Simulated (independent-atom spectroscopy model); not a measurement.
Calculated thin-foil intensities (RBEB ionisation, xraylib yields and rates) for an ideal detector. Only a fixed set of main lines is modelled (Kα, Kβ; from Sc Lℓ, Lη, Lα, Lβ1-4,6,15, Lγ1-3; from Gd Mα and Mβ, which are rough), and Siegbahn partners within 80 eV are merged at their weighted mean. Lines under 0.5 % are left out. Conditions: 200 keV beam, spectrum up to 20 keV.

Question: Which composition gives this spectrum?

```
energy (keV)  relative intensity
       0.446                 9.4
       0.454                 3.1
       0.511                37.6
       0.518                13.1
       0.590                 3.3
       1.487                 6.5
       1.740                20.7
       1.836                0.57
       4.950               100.0
       5.427                13.2
```

In this model the signal per atom, relative to the largest, is 1.00 for the peak at 4.950, 0.786 for the peak at 1.487, 0.828 for the peak at 1.740.

A. Al₂V₁₁Si
B. Al₂V₁₀Si₃
C. Al₂V₁₁Si₄
D. AlV₁₂Si₃

Answer: D. Assignments: 0.446 V Lℓ, 0.454 V Lη, 0.511 V Lα1,2, 0.518 V Lβ1, 0.590 V Lβ3,4, 1.487 Al Kα1,2, 1.740 Si Kα1,2, 1.836 Si Kβ1,3, 4.950 V Kα1,2, 5.427 V Kβ1,3. Intensity over signal per atom gives V 100.0/1.00 ≈ 100, Al 6.5/0.786 ≈ 8.3, Si 20.7/0.828 ≈ 25, in the ratio 12 : 1 : 3.
